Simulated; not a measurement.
Zn₃N₂:
```
CELL_PARAMETERS angstrom
     -4.84414     4.84414     4.84414
      4.84414    -4.84414     4.84414
      4.84414     4.84414    -4.84414
ATOMIC_POSITIONS crystal
  Zn 0.27724 0.02611 0.04870
  Zn 0.72276 0.97389 0.95130
  Zn 0.47741 0.22854 0.45130
  Zn 0.52259 0.77146 0.54870
  Zn 0.22276 0.27146 0.74887
  Zn 0.77724 0.72854 0.25113
  Zn 0.02259 0.47389 0.75113
  Zn 0.97741 0.52611 0.24887
  Zn 0.04870 0.27724 0.02611
  Zn 0.95130 0.72276 0.97389
  Zn 0.45130 0.47741 0.22854
  Zn 0.54870 0.52259 0.77146
  Zn 0.74887 0.22276 0.27146
  Zn 0.25113 0.77724 0.72854
  Zn 0.75113 0.02259 0.47389
  Zn 0.24887 0.97741 0.52611
  Zn 0.02611 0.04870 0.27724
  Zn 0.97389 0.95130 0.72276
  Zn 0.22854 0.45130 0.47741
  Zn 0.77146 0.54870 0.52259
  Zn 0.27146 0.74887 0.22276
  Zn 0.72854 0.25113 0.77724
  Zn 0.47389 0.75113 0.02259
  Zn 0.52611 0.24887 0.97741
  N  0.73015 0.48015 0.25000
  N  0.26985 0.51985 0.75000
  N  0.76985 0.01985 0.75000
  N  0.23015 0.98015 0.25000
  N  0.25000 0.73015 0.48015
  N  0.75000 0.26985 0.51985
  N  0.75000 0.76985 0.01985
  N  0.25000 0.23015 0.98015
  N  0.48015 0.25000 0.73015
  N  0.51985 0.75000 0.26985
  N  0.01985 0.75000 0.76985
  N  0.98015 0.25000 0.23015
  N  0.50000 0.00000 0.00000
  N  0.50000 0.50000 0.50000
  N  0.00000 0.00000 0.50000
  N  0.00000 0.50000 0.00000
```

Relaxed with PBEsol. Special points in fractions of this cell's reciprocal vectors: Γ (0.000, 0.000, 0.000); H (0.500, -0.500, 0.500); N (0.000, 0.000, 0.500); P (0.250, 0.250, 0.250).

Problem. List the band energies nearest the Fermi level at these points for PBEsol (plane waves, PAW).

Solution. In eV from the Fermi level; about four levels below and three above (degenerate sets whole), none deeper than 8.9 eV; points with the same levels are listed once.

```tsv
k	below	above
Γ	-0.22 -0.04 -0.04 -0.04	2.05 2.05 2.66
H	-0.77 -0.77 -0.77 -0.67 -0.67	2.50 2.50 2.50
N	-0.79 -0.79 -0.22 -0.22	2.02 2.02 3.10 3.10
P	-0.43 -0.43 -0.43 -0.43	2.15 2.15 2.15 2.15
```

Space group Ia-3 (anti-bixbyite). The cell was relaxed with PBEsol under the symmetry of its start. PBEsol gives no band gap here, so the space between the two columns at Γ isn't one; real Zn₃N₂ is a semiconductor, whose gap this functional closes. The Fermi level of a semimetal is unsure by some 0.05 eV on such meshes.

Potentials: the later of the program's two PAW sets.
